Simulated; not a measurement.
How far is this NaBPd from the hull?

All numbers below come from DFT PBE, scalar-relativistic, plane waves, PAW. Settings: cutoff 420 eV, Γ-centred meshes spaced at most about 0.3 Å⁻¹, and about 0.25 Å⁻¹ or finer for metals (2π included), Gaussian smearing. No spin polarisation.

Energies over the elements count from the elements' standard structures at the same level, with no fitted energy shifts.

Temperature and zero-point effects are left out.

The competitors are the elements and 12 reference phases of this chemical system (from databases or known types, among them B2Pd5, B3Pd16, BPd2, BPd3, BPd4, BPd5, BPd6, Na2B29), relaxed at the same level; other known phases may be missing.

The candidate was reached from: close-packed layers stacked ABC.

```cif
data_structure
_symmetry_space_group_name_H-M 'P3m1'
_symmetry_Int_Tables_number 156
_cell_length_a 3.5320
_cell_length_b 3.5320
_cell_length_c 4.7639
_cell_angle_alpha 90.000
_cell_angle_beta 90.000
_cell_angle_gamma 120.000
_cell_volume 51.47
loop_
_atom_site_label
_atom_site_type_symbol
_atom_site_symmetry_multiplicity
_atom_site_Wyckoff_symbol
_atom_site_fract_x
_atom_site_fract_y
_atom_site_fract_z
_atom_site_occupancy
Na1 Na 1 a 0.00000 0.00000 0.02332 1
B1 B 1 c 0.66667 0.33333 0.55768 1
Pd1 Pd 1 b 0.33333 0.66667 0.52496 1
```

Q: Where does it stand against these competitors?

A: Not stable. Its formation energy is 0.116 eV/atom. The lowest competing mixture at this composition is this:

```csv
phase,space group,source,share of atoms,ΔE_f (eV/atom)
Na,-,element,0.3083,-0.0014
Na3B20,Cmmm (No. 65),Materials Project,0.1917,-0.060
BPd2,Pnnm (No. 58),COD,0.5000,-0.275
```

The lowest database cell of Na (-0.0014) lies slightly below the reference, hence the non-zero entry.

The mixture lies at -0.149 eV/atom, and the candidate lies 0.27 eV/atom above it. The candidate matches no cell in the subsets of the Crystallography Open Database and the Materials Project at hand. A phase this far over the hull is unlikely to be made.
